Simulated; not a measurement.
## Two-dimensional Zr2H2NO2, first-principles data

Zr$_{2}$H$_{2}$NO$_{2}$:
```xyz
7
Lattice="3.2937 0.0000 0.0000 -1.6469 2.8525 0.0000 0.0000 0.0000 40.0000" Properties=species:S:1:pos:R:3 pbc="T T F"
H      0.0000     1.9016    16.4977
O      0.0000     1.9016    17.4734
Zr     1.6469     0.9508    18.8087
N      0.0000     0.0000    20.0000
Zr     0.0000     1.9016    21.1913
O      1.6469     0.9508    22.5266
H      1.6469     0.9508    23.5023
```
The layer is periodic in x and y and isolated along z.

Method: DFT-PBE with PAW potentials. Lattice and atoms are relaxed at this level; other levels are named.

### Structure

```json
{
  "In-plane lattice": "a = 3.294 Å",
  "distance_between_the_outermost_nuclei": "7.00 Å"
}
```

### Electronic structure

```json
{
 "electronic_character": "metallic",
 "work_function": "2.33 eV",
 "Gap with spin–orbit coupling": "none"
}
```

### Phonons

```json
{
  "highest_zone_centre_frequency": "3517 cm^-1",
  "Dynamical stability at Γ": "no clearly imaginary mode"
}
```

Space group P-3m1 (M2XT2 MXene (fcc sites)-type). The layer was typed in or built on a layer type; whether it exists free-standing was not checked. The cell was relaxed with PBE under the symmetry of its start. The workflow began spin-polarised and lost its moments. As this level gives no gap, phonon frequencies hold no LO–TO term and depend on the k-mesh and smearing (Fermi–Dirac, 0.1 eV here). Scalar-relativistic: spin–orbit coupling is off unless named, which matters more the heavier the elements.

Potentials: the later of the program's two PAW sets.
